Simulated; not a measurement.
**Calculated with an electronic-structure code: CeB$_{2}$Ir$_{3}$, settings compared**

input.yaml:

```yaml
crystal:
  lattice:
    - [2.769974, 4.797736, 0.0]
    - [-2.769974, 4.797736, 0.0]
    - [0.0, 0.0, 3.282283]
  atoms:
    - { symbol: Ir, position: [0.5, 0.5, 0.5] }
    - { symbol: Ir, position: [0.5, 0.0, 0.5] }
    - { symbol: Ir, position: [0.0, 0.5, 0.5] }
    - { symbol: Ce, position: [0.0, 0.0, 0.0] }
    - { symbol: B, position: [0.3333, 0.3334, 0.0] }
    - { symbol: B, position: [0.6666, 0.6667, 0.0] }
  symmetry: { tolerance: 0.0003 }
kpoints:
  mp_grid: { grid: [4, 4, 6], shift: [0, 0, 0] }
magnetization:
  spin_polarized: false
scf:
  occupations: { method: fermi_dirac, width: 0.011 }
hamiltonian:
  pseudopotentials: { kind: paw }
  xc: pbesol
basis:
  ecutwfc: 420
output:
  forces: true
  stress: true
  eigenvalues: true
  write_density: true
  write_potential: true
  elf: true
  volumetric_format: npy
relax:
  max_steps: 40
  cell: {}
```

The command:

```bash
dft run input.yaml --threads 1 --pin off --max-ram 2560MiB --backend cpu --events-out ev --progress --plain --runs-dir out
```

Origin of the cell: a known structure type with other elements, at an estimated volume, so it need not be a known compound.

Output of this run (shortened):

```
Warning: the atoms were moved onto the symmetric positions of the space group found under crystal.symmetry.tolerance 3.0e-4 (fractional; no operation is sought that the atoms, as they stand i […]
band count auto-derived: 45 (N_el = 69.0; filled up to band 35; 42 by the electrons, moments and atoms)
Pseudopotentials: kind: paw
Pseudopotential: Ir, paw, valence charge 17, recommended cutoff 420 eV (normal), Ir.paw
Pseudopotential: Ce, paw, valence charge 12, recommended cutoff 420 eV (normal), Ce.paw
Pseudopotential: B, paw, valence charge 3, recommended cutoff 420 eV (normal), B.paw
Functional definition: PBEsol
  exchange = pbesol_x
  correlation = pbesol_c
Crystal: 6 atoms, lattice volume = 87.240 Å³
Basis set: ecut = 420 eV, 1703 PW (Γ), exchange–correlation on 80×80×48 points (8 copies of the dense FFT grid, shifted against one another)
Bands: 45, of which v1, the nominal top of the filled ones, is band 35 counted from 1 (34 counted from 0)
Symmetry: 24 space group operations
Space group: P6/mmm (ITA 191), of the structure as read, at distance tolerance 1.3e-3 Å
[… 10 lines left out …]
Initial density: superposition of atomic densities (neutral atoms: chi_scale 0, normalization atom), corrected by the library's trained network
Functional: x = pbesol(κ = 0.804, μ = 0.123457), c = pbesol(β = 0.046)
SCF iter   1: F=—  HF=-42190.872217 eV  Δρ=1.38e-2  dr2=2.26e-1
SCF iter   2: F=—  HF=-42190.860838 eV  Δρ=6.75e-3  dr2=5.19e-2  defer=15
SCF iter   3: F=—  HF=-42190.857252 eV  Δρ=1.56e-3  dr2=3.21e-3  defer=35
SCF iter   4: F=—  HF=-42190.856927 eV  Δρ=3.06e-4  dr2=1.15e-4  defer=40
SCF iter   5: F=—  HF=-42190.856900 eV  Δρ=1.35e-4  dr2=2.03e-5  defer=40
SCF iter   6: F=—  HF=-42190.856902 eV  Δρ=4.75e-5  dr2=1.89e-6  defer=40
SCF iter   7: F=-42190.856902 eV  HF=-42190.856902 eV  Δρ=5.88e-6  dr2=2.25e-8
relax step   1: F+E_penalty+E_count = -42190.856902 eV  Δ(F+E_penalty+E_count) = +0.000e0 eV  max|allowed force component| = 0.0 eV/Å  Δτ_max = 0.0000 Å  P = -18.240 GPa  Ω = 87.240 Å³  (7 SC […]
relax step   2: F+E_penalty+E_count = -42191.069339 eV  Δ(F+E_penalty+E_count) = -2.124e-1 eV  max|allowed force component| = 1.542e-17 eV/Å  Δτ_max = 0.0000 Å  P = +15.685 GPa  Ω = 76.440 Å³ […]
relax step   3: F+E_penalty+E_count = -42191.274748 eV  Δ(F+E_penalty+E_count) = -2.054e-1 eV  max|allowed force component| = 1.234e-17 eV/Å  Δτ_max = 0.0000 Å  P = -2.237 GPa  Ω = 81.090 Å³ […]
relax step   4: F+E_penalty+E_count = -42191.281245 eV  Δ(F+E_penalty+E_count) = -6.497e-3 eV  max|allowed force component| = 0.0 eV/Å  Δτ_max = 0.0000 Å  P = -0.392 GPa  Ω = 80.504 Å³  energ […]
relax step   5: F+E_penalty+E_count = -42191.282013 eV  Δ(F+E_penalty+E_count) = -7.678e-4 eV  max|allowed force component| = 0.0 eV/Å  Δτ_max = 0.0000 Å  P = -0.047 GPa  Ω = 80.370 Å³  energ […]
relax step   6: F+E_penalty+E_count = -42191.282024 eV  Δ(F+E_penalty+E_count) = -1.117e-5 eV  max|allowed force component| = 7.401e-17 eV/Å  Δτ_max = 0.0000 Å  P = -0.002 GPa  Ω = 80.354 Å³ […]
relax step   7: F+E_penalty+E_count = -42191.278285 eV  Δ(F+E_penalty+E_count) = +3.739e-3 eV  max|allowed force component| = 7.401e-17 eV/Å  Δτ_max = 0.0000 Å  P = +0.011 GPa  Ω = 80.354 Å³  stress off target by 1.18e-2 GPa […]
SCF 7 converged in 6 iterations: F = -42191.278285 eV  dr2 = 1.88e-11
basis re-selected at this cell: Δ(F+E_penalty+E_count) = +3.739e-3 eV, ΔP = +0.013 GPa vs the last step (what re-selecting the basis moved, of the pressure what is left beyond the Pulay corre […]
SCF converged after 6 iterations
Free energy (F): -42191.278285 eV
Harris-Foulkes:  -42191.278285 eV  (|F-HF|=2.18e-11)
Internal energy: -42191.274542 eV  (E = F + TS)
E sigma→0 (E₀):  -42191.276414 eV
Entropy (-TS):   -0.003744 eV (-0.624 meV/atom)
Fermi energy:    20.654218 eV
--- Per-component energies (eV) ---
  E_band       = -345.617586
  E_kinetic    = 2346.477847
  E_local      = -4701.638526  (includes V_loc(G=0)·N_el)
  E_nonlocal   = 205.139089
  E_hartree    = 1854.236058
  E_xc         = -1090.532471
  E_vxc        = -1229.433740  (∫ρ·V_xc dr)
  E_paw        = -32805.047457  (= ΣΔE_a)
  E_vpaw       = -674.634545  (= ΣTr[D̂ρ^β])
  E_aug_tail   = 0.000155  (compensation charges beyond the density's cutoff)
  E_ewald      = -8000.960809
  E_core_change = 1.051572  (= ΣΔE_core)
  E_smearing   = -0.003744  (= −TS)
  Σ components = -42191.278285   (vs F -42191.278285, Δ=0.00e0)
--- Forces (eV/Å), atoms counted from 1 ---
  atom   1  Ir    -0.000000     0.000000     0.000000
  atom   2  Ir    -0.000000    -0.000000     0.000000
  atom   3  Ir     0.000000    -0.000000     0.000000
  atom   4  Ce     0.000000     0.000000     0.000000
  atom   5  B      0.000000    -0.000000     0.000000
  atom   6  B      0.000000     0.000000     0.000000
  max |Σ_I F_I| component: 0.0 eV/Å
--- Stress (GPa, compression-positive) ---
        0.011753      -0.000000       0.000000
       -0.000000       0.011753       0.000000
        0.000000       0.000000       0.009500
  P = ⅓ Tr σ = 0.0110 GPa (0.110 kbar)
--- Relaxed structure (6 steps of the walk, 6 accepted, 1 SCFs on fresh bases) ---
  F+E_penalty+E_count = -42191.278285 eV   max|allowed force component| = 7.401e-17 eV/Å   (the final SCF, on the basis selected at the relaxed cell)
  cell:  # Å, volume = 80.3544 Å³
    - [2.703275, 4.682210, 0.0]
    - [-2.703275, 4.682210, 0.0]
    - [0.0, 0.0, 3.174232]
  atoms:
    - { symbol: Ir, position: [0.5, 0.5, 0.5] }
    - { symbol: Ir, position: [0.5, 0.0, 0.5] }
    - { symbol: Ir, position: [0.0, 0.5, 0.5] }
    - { symbol: Ce, position: [2.313e-17, 6.511e-18, 0.0] }
    - { symbol: B, position: [0.333333, 0.333333, 0.0] }
    - { symbol: B, position: [0.666667, 0.666667, 0.0] }
```

The same input was run again with these changes:

1. `hamiltonian.pseudopotentials` { kind: paw } → { kind: nc }
2. `hamiltonian.dispersion` default → d3bj; `basis.ecutwfc` 420 → "300 eV"
3. `scf.occupations.width` 0.011 → 0.3

```csv
run,end,SCF iterations,volume (Å³/atom),max force component (eV/Å),moment (μB),ΔE(σ→0) (meV/atom)
base,converged,43,13.39,0.000,–,0
1,input refused,0,–,–,–,–
2,relaxation steps ran out,277,–,–,–,–
3,converged,45,13.45,0.000,–,-6.83
```

Energies are compared only where functional, datasets, charge and starting cell are the same.

Not properties of the system: run 3 (too coarse or loose: `scf.occupations.width` = 0.3).

Caveats of the base run: f shells without a U or exact exchange are poorly placed; no spin polarisation, so a magnetic state may lie lower; no spin-orbit coupling, though heavy elements are present; the k mesh is coarse if the cell is a metal; the relaxation held the start's symmetry, so the end may be a saddle point.

Run 3: wide smearing.

The base run took 20 s on 1 thread of Intel(R) Xeon(R) 6975P-C (Granite Rapids), on a shared host, peak memory 0.47 GiB, from the program's own first density.
